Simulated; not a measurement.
Problem. Monolayer Au2Ir (P6/mmm in the vacuum cell, 3 atoms; Au with 6 neighbours, Ir with 6 neighbours) is relaxed with r²SCAN+D4 (plane waves, PAW). What in-plane lattice and thickness result?

Solution. a = 4.571 Å; 0.00 Å between the outermost nuclei.

Electronic character: metallic. Work function: 6.07 eV.

The layer was typed in or built on a layer type; whether it exists free-standing was not checked. It is flat by the symmetry kept. The r²SCAN+D4 relaxation kept the symmetry of its start; whether a distortion lowers the energy is not shown. No spin polarisation was allowed. The pairwise dispersion correction was not fitted to metals. Spin–orbit coupling is left out wherever it is not named.

Potentials: the later of the program's two PAW sets.
